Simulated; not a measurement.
HfS$_{2}$ (CdI2 type), relaxed with PBE+D3(BJ) (plane waves, PAW): a = b = 3.6060 Å, c = 5.7677 Å, α = β = 90.00°, γ = 120.00°.

| Quantity | Value |
|---|---|
| gap (eV) | 0.85 |
| ΔH_f (eV/atom) | -1.61 |

The same phase is relaxed and computed with PBE in the same code. What are the cell and these values now?

a = b = 3.6517 Å, c = 6.8575 Å, α = β = 90.00°, γ = 120.00°.

* **gap (eV)**: 1.25
* **ΔH_f (eV/atom)**: -1.58

Relaxed far from the usual cell of the phase: HfS2, CdI2 type with PBE. Weakly bound layers, chains or molecules computed without a dispersion correction, so cells and soft constants are ill determined: HfS2, CdI2 type with PBE. All cells were relaxed under the symmetry of their starts (and spin orders); stability against distortions was not tested throughout. Rows with no word on spin ran without spin polarisation. Spin–orbit coupling is left out wherever it is not named.

Potentials: the later of the program's two PAW sets.

The program is a plane-wave DFT code.

Formation energies count from the lowest solids of the elements computed at the same level, not from gases.
